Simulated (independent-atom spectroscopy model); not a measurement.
## X-ray reflectivity of ZnSe / Hf / MoSe₂ / AlAs / Si

Model calculation of the specular X-ray reflectivity by Parratt recursion with Névot-Croce roughness and Henke factors; no beam divergence or background; θ is the grazing angle of incidence, not 2θ. Photon energy 10000 eV; layers from the top.

```
layer  density (g/cm³)  thickness (nm)  roughness of its top (nm)
 ZnSe             5.25            6.14                       0.35
   Hf            12.12              14                       0.89
MoSe₂             6.59            7.16                       0.21
 AlAs             3.59            6.77                       0.28
   Si             2.33       substrate                       0.77
```

```csv
θ (°),log₁₀ R
0.07,-0.02
0.09,-0.03
0.11,-0.03
0.13,-0.04
0.15,-0.05
0.17,-0.06
0.19,-0.07
0.21,-0.08
0.23,-0.10
0.25,-0.13
0.27,-0.17
0.29,-0.24
0.31,-0.35
0.33,-0.54
0.35,-0.88
0.37,-1.38
0.39,-2.01
0.41,-2.43
0.43,-2.53
0.45,-2.92
0.47,-3.08
0.49,-2.23
0.51,-1.84
0.53,-1.71
0.55,-1.77
0.57,-2.01
0.59,-2.48
0.61,-2.83
0.63,-2.51
0.65,-2.30
0.67,-2.27
0.69,-2.37
0.71,-2.53
0.73,-2.72
0.75,-2.90
0.77,-3.12
0.79,-3.43
0.81,-3.82
0.83,-3.86
0.85,-3.56
```

The reflectivity stays below one half from 0.31° on. Away from its ends the grid shows 3 minima deeper than 0.02 in log₁₀ R, and log₁₀ R is -3.6 at 0.85°.
